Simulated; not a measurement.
Data:

CdSnN2:
```cif
data_Cd3N6Sn3
_chemical_formula_sum 'Cd3 Sn3 N6'
_space_group_name_H-M_alt 'R-3m :H'
_space_group_IT_number 166
_space_group_name_Hall '-R 3 2"'
_cell_length_a 3.25533
_cell_length_b 3.25533
_cell_length_c 16.64663
_cell_angle_alpha 90.000
_cell_angle_beta 90.000
_cell_angle_gamma 120.000
loop_
_atom_site_label
_atom_site_type_symbol
_atom_site_symmetry_multiplicity
_atom_site_Wyckoff_symbol
_atom_site_fract_x
_atom_site_fract_y
_atom_site_fract_z
_atom_site_occupancy
Cd1 Cd 3 a 0.00000 0.00000 0.00000 1
Sn1 Sn 3 b 0.00000 0.00000 0.50000 1
N1 N 6 c 0.00000 0.00000 0.23817 1
```
(The calculation used a cell of 4 atoms; values per cell refer to that cell.)

This is the r²SCAN-relaxed structure.

### Question
All from r²SCAN in a plane-wave PAW code, unless another level is named. Estimate the Bader charges.

### Answer
Cd +1.10, Sn +2.11, N -1.61 e.

The start of the workflow was typed in or built on a structure type; neither database checked (COD, Materials Project) lists it. Whether it is the stable phase at ambient conditions was not checked. Symmetry was held in the r²SCAN relaxation; its stability against distortions is not shown here. Its formation energy is positive at this level, so the cell may be metastable or incomplete. Scalar-relativistic: spin–orbit coupling is off unless named, which matters more the heavier the elements.

Potentials: the earlier of the program's two PAW sets. The files were generated under PBE; for other functionals the program regenerates the frozen cores, and for LDA and PBEsol the local potential too.
